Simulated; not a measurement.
Cd:
```yaml
crystal:
  lattice:
    - [1.63116, 0.94175, 2.37895]
    - [-1.63116, 0.94175, 2.37895]
    - [0.00000, -1.88350, 2.37895]
  atoms:
    - { symbol: Cd, position: [0.00000, 0.00000, 0.00000] }
```

Relaxed with r²SCAN. Special points in fractions of this cell's reciprocal vectors: Γ (0.000, 0.000, 0.000); T (0.500, 0.500, 0.500); H2 (0.729, 0.271, 0.500); H0 (0.500, -0.271, 0.271); L (0.500, 0.000, 0.000); S0 (0.386, -0.386, 0.000); S2 (0.614, 0.000, 0.386); F (0.500, 0.000, 0.500).

Problem. List the band energies nearest the Fermi level at these points for plane-wave PAW r²SCAN.

Solution. In eV from the Fermi level; up to four levels below and two above (degenerate sets whole), none deeper than 8.9 eV; … stands for higher levels left out; points with the same levels are listed once.

```
k                     below        above
--  -----------------------  -----------
Γ                         –      13.06 …
T         -8.68 -8.68 -1.75       0.24 …
H2                    -8.69  1.88 2.14 …
L         -8.72 -2.56 -1.79            …
S0                    -8.80  0.45 0.88 …
F   -8.88 -8.71 -8.60 -0.85       1.61 …
```

Space group R-3m (simple rhombohedral). The first step of the workflow began from a Materials Project structure, measured or hypothetical; the Crystallography Open Database copy checked does not list it. It is not the phase usual at ambient conditions (space group No. 194). Symmetry was held in the r²SCAN relaxation. The elastic constants computed at this level make the phase mechanically unstable, but a metal's shear constants are sensitive to k-mesh and smearing, and this was checked on one mesh only. Scalar-relativistic: spin–orbit coupling is off unless named, which matters more the heavier the elements.

Potentials: the later of the program's two PAW sets.
